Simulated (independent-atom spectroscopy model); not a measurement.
Calculated for a thin film: kinematic factor at the mean atomic weight, Rutherford cross section in the laboratory frame with L'Ecuyer screening, area = atoms × cross section. Energy loss, isotope splitting and nuclear resonances are left out, resolution is ideal, and atoms about as light as the ion give no peak. Conditions: 1.5 MeV ⁴He ions, scattering angle 170°.

**Question.** Which composition gives this spectrum?

```
energy (keV)  relative intensity
         911                14.2
         998                 6.7
        1271               100.0
```

In this model the signal per atom, relative to the largest, is 0.142 for the peak at 911, 0.202 for the peak at 998, 1.00 for the peak at 1271.

A. K₂Mo₂S₃
B. KMo₃S₃
C. KMo₆S₈
D. K₂MoS₄

**Answer.** B. Assignments: 911 S, 998 K, 1271 Mo. Intensity over signal per atom gives S 14.2/0.142 ≈ 100, K 6.7/0.202 ≈ 33, Mo 100.0/1.00 ≈ 100, in the ratio 3 : 1 : 3.
